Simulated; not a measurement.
LiZn: stiffness from a series of strains

```xyz
4
Lattice="0.0000 3.1110 3.1110 3.1110 0.0000 3.1110 3.1110 3.1110 0.0000" Properties=species:S:1:pos:R:3 pbc="T T T"
Li    3.1110    3.1110    3.1110
Li    4.6665    4.6665    4.6665
Zn    0.0000    0.0000    0.0000
Zn    1.5555    1.5555    1.5555
```

Atom numbers follow the list: Li1, Li2, Zn3, Zn4.

The cell comes from COD entry 1539532, which wasn't checked; take it as a given geometry. It is an old determination, and later ones may differ.

These are results of DFT, LDA, all-electron LAPW, scalar-relativistic, not measurements.

Sampling and basis: a Γ-centred 9×9×9 k mesh, Fermi–Dirac smearing of 0.08 eV, basis error target 0.5 meV/atom, no spin polarisation.

The strain is applied along the Cartesian axes of the cell as listed (γ is the engineering shear, twice εxy = εyz = εzx). Fractional coordinates are held (clamped ions).

σ is the change of stress from the unstrained cell, whose pressure is -5.67 GPa (positive in compression); in σ tension is positive, so slopes are stress–strain coefficients at that pressure. In a metal the k mesh adds noise.

Only quantities that a quadratic follows smoothly over the whole series are listed; rougher ones are left out.

| γ | σxy (GPa) |
| --- | --- |
| -0.0200 | -0.90 |
| -0.0100 | -0.43 |
| 0.0000 | 0.00 |
| 0.0200 | 0.79 |

Q: Fit the series and read off the stiffness at zero strain.

A: Least-squares fits y = p0 + p1 x + p2 x² to the rows give σxy (GPa): p1 = 42.2, p2 = -140. So C44 (clamped ions) = 42 GPa.

Q: One run, at γ = 0.0100, is withheld. Predict its row.

A: The fits give 0.41; the run gave 0.40.

Run times: 5 timed runs behind this (inputs of 4 atoms) needed 42 to 49 s of wall time each (median 46 s), on one thread of Arm Neoverse V2 or Intel Xeon Platinum 8259CL (Skylake/Cascade Lake). Launch command: `dft run input.yaml --threads 1 --pin off --max-ram 4096MiB --backend cpu --events-out ev --progress --plain --runs-dir out`. The hosts were shared with other jobs. The program was a development build.
